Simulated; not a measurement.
SrSi$_{2}$Pd$_{2}$: pressure against volume

A database entry relaxed whole under r2SCAN (I4/mmm):

```xyz
5
Lattice="-2.1552 2.1552 4.9847 2.1552 -2.1552 4.9847 2.1552 2.1552 -4.9847" Properties=species:S:1:pos:R:3 pbc="T T T"
Sr    0.0000    0.0000    0.0000
Si    0.0000    0.0000    3.7250
Si    0.0000    0.0000    6.2444
Pd    0.0000    2.1552    2.4924
Pd    2.1552    0.0000    2.4924
```

The cell was scaled uniformly, its shape held, and the atoms relaxed at each volume with plane-wave PAW DFT (r2SCAN, 500 eV, 11×11×11 Γ-centred mesh, fermi-dirac occupations of width 0.100 eV; no spin, no spin-orbit coupling). One row is withheld.

```csv
volume (Å³/atom),energy over the lowest (meV/atom),pressure (GPa)
17.412,23.8,7.30
17.782,?,?
18.153,2.4,2.13
18.523,0.0,-0.02
18.894,2.2,-1.88
19.264,8.4,-3.50
19.635,18.1,-4.90
```

Q: Fit the pressures of the other rows to the third-order Birch-Murnaghan form.

A: With f = [(V₀/V)^(2/3) − 1]/2 and P = 3B₀f(1 + 2f)^(5/2)[1 + 3(B₀′ − 4)f/2], least squares gives V₀ = 18.52 Å³ an atom, B₀ = 99.3 GPa and B₀′ = 5.7; the rows miss the fit by 0.02 GPa. The slope of the energies differs from these pressures by less than 0.05 GPa.

Q: What does the withheld row hold?

A: The fit gives 4.54 GPa at 17.782 Å³; the run gave 4.55 GPa and 10.1 meV an atom.

Caveats: the shape of the cell was held, so B₀ is an upper bound where the axes differ in stiffness; 0 K, fixed nuclei; the symmetry was kept, and this need not be the phase that is stable at 0 K; one mesh for all volumes; pressure is positive in compression.

Timing: 8 timed runs behind this (inputs of 5 atoms) took 19 to 32 s of wall time each (median 29 s), on 2 threads of AMD EPYC 9R45 (Zen 5). Launch command: `dft run input.yaml --threads 2 --pin off --max-ram 5632MiB --backend cpu --events-out ev --progress --plain --runs-dir out`. The hosts were shared with other jobs. The program was a development build.
